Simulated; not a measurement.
A starting guess for Bi2Te3:

```yaml
crystal:
  lattice:
    - [2.18457, 1.26126, 10.14098]
    - [-2.18457, 1.26126, 10.14098]
    - [0.00000, -2.52252, 10.14098]
  atoms:
    - { symbol: Bi, position: [0.39900, 0.39900, 0.39900] }
    - { symbol: Bi, position: [0.60100, 0.60100, 0.60100] }
    - { symbol: Te, position: [0.00000, 0.00000, 0.00000] }
    - { symbol: Te, position: [0.20800, 0.20800, 0.20800] }
    - { symbol: Te, position: [0.79200, 0.79200, 0.79200] }
```

**Question.** What pressure and largest force component does the unnamed program at the r²SCAN+D4 level (PAW) find here?

**Answer.** 0.5 GPa and 0.66 eV/Å.

**Question.** Cell and atoms are relaxed under the start's symmetry. What changes?

**Answer.** The volume grows by 5.3 % and the energy changes by -24 meV/atom; space group R-3m. Structure at the end of this first relaxation, on a coarse k-mesh:
```yaml
crystal:
  lattice:
    - [2.19919, 1.26970, 10.54117]
    - [-2.19919, 1.26970, 10.54117]
    - [0.00000, -2.53940, 10.54117]
  atoms:
    - { symbol: Bi, position: [0.39792, 0.39792, 0.39792] }
    - { symbol: Bi, position: [0.60208, 0.60208, 0.60208] }
    - { symbol: Te, position: [0.00000, 0.00000, 0.00000] }
    - { symbol: Te, position: [0.21461, 0.21461, 0.21461] }
    - { symbol: Te, position: [0.78539, 0.78539, 0.78539] }
```

The cell was relaxed with r²SCAN+D4 under the symmetry of its start. Spin–orbit coupling is left out wherever it is not named.

Potentials: the later of the program's two PAW sets.
